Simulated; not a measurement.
Here is the system:

Y$_{3}$Si$_{5}$:
```cif
data_Si5Y3
_chemical_formula_sum 'Y3 Si5'
_space_group_name_H-M_alt 'P 1'
_space_group_IT_number 1
_cell_length_a 6.49870
_cell_length_b 6.49870
_cell_length_c 4.15446
_cell_angle_alpha 90.000
_cell_angle_beta 90.000
_cell_angle_gamma 120.000
loop_
_space_group_symop_operation_xyz
  'x, y, z'
loop_
_atom_site_label
_atom_site_type_symbol
_atom_site_fract_x
_atom_site_fract_y
_atom_site_fract_z
_atom_site_occupancy
Y1 Y 0.00000 0.64556 0.00000 1
Y2 Y 0.64556 0.00000 0.00000 1
Y3 Y 0.35444 0.35444 0.00000 1
Si1 Si 0.66667 0.33333 0.50000 1
Si2 Si 0.33333 0.66667 0.50000 1
Si3 Si 0.00000 0.26261 0.50000 1
Si4 Si 0.26261 0.00000 0.50000 1
Si5 Si 0.73739 0.73739 0.50000 1
```

This is the PBEsol-relaxed structure.

Problem. All from the unnamed program at the PBEsol level (PAW), unless another level is named. Give the Hill bulk and shear moduli.

Solution. 88.4 and 73.4 GPa.

Problem. Next, the highest zone-centre frequency?

Solution. 396 cm⁻¹.

Space group P-62m. The start of the workflow was typed in or built on a structure type; neither database checked (COD, Materials Project) lists it. Whether it is the stable phase at ambient conditions was not checked. Symmetry was held in the PBEsol relaxation; of distortions, only those at the zone centre were tested. The run is not spin-polarised. As this level gives no gap, shear constants depend on the k-mesh and smearing (Fermi–Dirac, 0.1 eV here). As this level gives no gap, phonon frequencies hold no LO–TO term and depend on the k-mesh and smearing (Fermi–Dirac, 0.1 eV here).

Potentials: the earlier of the program's two PAW sets. The files were generated under PBE; for other functionals the program regenerates the frozen cores, and for LDA and PBEsol the local potential too.
